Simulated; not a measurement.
With PBE (plane waves, PAW), LuIn$_{3}$ in the Cu3Au type structure (Pm-3m) relaxes to a = 4.611 Å. In has 12 nearest neighbours from 3.26 Å (cuboctahedral). Against the elements it lies at -0.32 eV/atom, with no fitted shifts.

Electronic character: metallic (no gap).

The bulk modulus is 55.4 GPa.

The workflow started from an entry of the Crystallography Open Database (COD). Whether it is the stable phase at ambient conditions was not checked. The PBE relaxation kept the symmetry of its start; its stability against distortions is not shown here. The references are the lowest solids computed at this level, not always the standard phases. Spin–orbit coupling is left out wherever it is not named.

Potentials: the later of the program's two PAW sets.
